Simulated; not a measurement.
CeO2 (fluorite, Fm-3m), PBEsol (plane waves, PAW). The conduction-band minimum lies at L, with 4 equivalent valleys. Second derivatives d²E/dk² of the lowest band at one valley (eV·Å²), along Cartesian directions:

```json
[
 {"direction": "[100]", "d²E/dk²": "2.432"},
 {"direction": "[010]", "d²E/dk²": "2.432"},
 {"direction": "[001]", "d²E/dk²": "2.432"},
 {"direction": "[110]", "d²E/dk²": "4.148"},
 {"direction": "[101]", "d²E/dk²": "0.7162"},
 {"direction": "[011]", "d²E/dk²": "0.7162"}
]
```

### Question
Find the principal effective masses, the density-of-states mass and the conductivity mass.

### Answer
Off-diagonal terms follow from H_xy = H[110] − (H_xx + H_yy)/2, and m*/mₑ = 7.620 eV·Å² over each eigenvalue: 1.3, 11, 11. One valley's DOS mass (m₁m₂m₃)^(1/3) = 5.3, conductivity mass 3/(Σ 1/mᵢ) = 3.1 mₑ.

### Question
What effective density of states Nc follows at 300 K for parabolic valleys?

### Answer
Nc = 2.509e19 × 4 × (5.3)^(3/2) ≈ 1.2e21 cm⁻³.

### Question
With the computed static dielectric constant 28.6 (mean of the diagonal), estimate a hydrogenic donor's binding energy and radius.

### Answer
E = 13.606 eV × 3.1/28.6² ≈ 52 meV; a = 0.529 Å × ε/m* ≈ 4.9 Å. This is a formal estimate only: the conduction-band edge is Ce 4f, and excess electrons in CeO2 localise on Ce as small polarons, which neither band masses nor PBEsol without a U describe. The radius is also too short for an effective-mass picture.

The PBEsol relaxation kept the symmetry of its start; phonons on a q-mesh show no instability. The run is not spin-polarised. The 4f shell is in the valence. No Hubbard U is applied. Scalar-relativistic: spin–orbit coupling is off unless named, which matters more the heavier the elements.

Potentials: the later of the program's two PAW sets.
